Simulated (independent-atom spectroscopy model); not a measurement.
**Li₂NiO₂F: ion backscattering**

Material: Li₂NiO₂F, density 3.961 g/cm³ (from a DFT-relaxed cell). Calculated for a thin film: kinematic factor at the mean atomic weight, Rutherford cross section in the laboratory frame with L'Ecuyer screening, area = atoms × cross section. Energy loss, isotope splitting and nuclear resonances are left out, resolution is ideal, and atoms about as light as the ion give no peak.

Conditions: 1 MeV ⁴He ions, scattering angle 160°.

```tsv
energy (keV)	assignment	relative intensity	kinematic factor	cross section (b/sr)
77	Li	1.1	0.0773	0.0230
371	O	14.7	0.3708	0.312
436	F	9.6	0.4360	0.409
767	Ni	100.0	0.7672	4.24
```
